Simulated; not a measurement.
SrAlSi:
Space group P-6m2 (No. 187); a = b = 4.2704 Å, c = 4.7350 Å, α = β = 90.00°, γ = 120.00°

```tsv
atom	site	symmetry	x	y	z
Sr	1a	-6m2	0.0000	0.0000	0.0000
Al	1f	-6m2	0.6667	0.3333	0.5000
Si	1d	-6m2	0.3333	0.6667	0.5000
```

This is the PBE-relaxed structure.

All from the unnamed program at the PBE level (PAW), unless another level is named. Give the highest zone-centre frequency.

422 cm⁻¹.

What about the bulk modulus (Birch–Murnaghan fit)?

48.4 GPa.

The first step of the workflow began from a Materials Project structure, measured or hypothetical; the Crystallography Open Database copy checked does not list it. With Al and Si taken as one species the cell has the higher symmetry P6/mmm, so it may be an ordered model of a mixed-site phase. Whether it is the stable phase at ambient conditions was not checked. The PBE relaxation kept the symmetry of its start; of distortions, only those at the zone centre were tested. As this level gives no gap, phonon frequencies hold no LO–TO term and depend on the k-mesh and smearing (Fermi–Dirac, 0.1 eV here).

Potentials: the later of the program's two PAW sets.
